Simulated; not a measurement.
# What DFT gives for K₂CrCl₄

```yaml
crystal:
  lattice:
    - [0.01331, 4.98619, 0.05668]
    - [5.06837, 0.01331, -0.03265]
    - [2.59091, 2.41283, -7.72794]
  atoms:
    - { symbol: K, position: [0.36048, 0.38068, 0.29825] }
    - { symbol: K, position: [0.62684, 0.62557, 0.70966] }
    - { symbol: Cr, position: [0.05912, 0.95745, 0.98907] }
    - { symbol: Cl, position: [0.65375, 0.14519, 0.70641] }
    - { symbol: Cl, position: [0.15401, 0.64972, 0.70813] }
    - { symbol: Cl, position: [0.32415, 0.88139, 0.29713] }
    - { symbol: Cl, position: [0.85354, 0.35958, 0.30269] }
```

Single point with PBE, no spin polarisation. Cutoff 420 eV, PAW datasets, 4×4×3 (shifted by 0.5, 0, 0 steps) k mesh, fermi-dirac filling (width 0.0146 eV).

Q: Is there a gap?

A: Counting bands on this mesh leaves a gap of 0.11 eV, but it is narrow, so a finer mesh and a narrower smearing would have to settle it.

Q: What does the stress say?

A: The pressure is 9.3 GPa (compression positive), so with the atoms held at these fractions the cell would first expand; the forces are large, so a full relaxation may end otherwise. The principal stresses -7.1, 15.5, 19.4 GPa differ, so its shape would change too.

Q: Which atom feels the largest force, and which way?

A: The largest is on Cl5: 2.87 eV/Å, components (0.53, -2.32, -1.61). It makes 145° with the line to a nearest neighbour, K2 at 2.36 Å, pointing away from it.

Q: Is it stable against the elements?

A: 0.13 eV an atom against the elements' usual phases (free molecules for gases, crystals otherwise, with no correction for O₂ or N₂), so at this geometry it isn't bound against them. Relaxing would lower it.

Q: What do density and ELF say about some of the short contacts?

A: K–Cl at 2.36 Å: least valence density 0.44 e/Å³ and ELF 0.14 there. Cr–Cl at 3.17 Å: least valence density 0.09 e/Å³ and ELF 0.08 there. Both are smooth PAW fields, read partly inside the augmentation spheres.

Q: Which element gives electrons and which takes them?

A: Bader charges in e: K +0.76, Cr +1.11, Cl -0.66. In the mean Cr gives up most and Cl takes most.

Origin: a cell with some sites substituted, so it need not be a known compound. Caveats: no spin polarisation, so a magnetic state may lie lower; the k mesh is coarse if the cell is a metal; atoms or cell far from equilibrium; the gap is not wide against the smearing.

Run time: the run behind this (7 atoms in its input) needed 57 s (wall time) on 2 threads (processor not recorded). The program was a development build.
